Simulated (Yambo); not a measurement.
Yambo run on GeS2 (space group P4_2/nmc, No. 137). The wavefunctions are PBE (stringent potentials; pw.x of Quantum ESPRESSO, ONCV potentials, without SOC) ones on a 4×4×1 mesh (34 occupied bands); a = 3.4883 Å, b = 3.4883 Å, c = 10.8260 Å, α = 90.00°, β = 90.00°, γ = 90.00°.

Yambo input:

```
rim_cut
gw0
dyson
el_el_corr
HF_and_locXC
cohsex
em1s
RandQpts= 1000000
RandGvec= 1 Ry
EXXRLvcs= 124 Ry
VXCRLvcs= 496 Ry
Chimod= "HARTREE"
% BndsRnXs
 9 | 458 |
%
NGsBlkXs= 12 Ry
% LongDrXs
 1.0 | 1.0 | 1.0 |
%
ExtendOut
% QPkrange
 1 | 1 | 34 | 35 |
 3 | 3 | 34 | 34 |
%
```

k points by index: 1 = Γ, 3 = X.

Table of the .qp output:

```
#    K-point    Band    Eo [eV]    E [eV]    E-Eo [eV]    Vxc [eV]    Vnlxc [eV]    Sc|Eo [eV]    Re(Z)    Im(Z)
#
    1    34    -0.136122    -3.613140    -3.477018    -13.51429    -16.47124    -0.520059    1.000000    0.000000
    1    35    1.091765    -0.430039    -1.521804    -13.09277    -8.874826    -5.739746    1.000000    0.000000
    3    34    0.000000    -3.561314    -3.561314    -13.38663    -16.59329    -0.354664    1.000000    0.000000
```
(The two width columns are left out.) Convergence of these settings isn't established.

Geometry relaxed with PBE+D3(BJ).

The structure is a Materials Project entry; no match was found in the copy of COD used, and its stability was not checked.
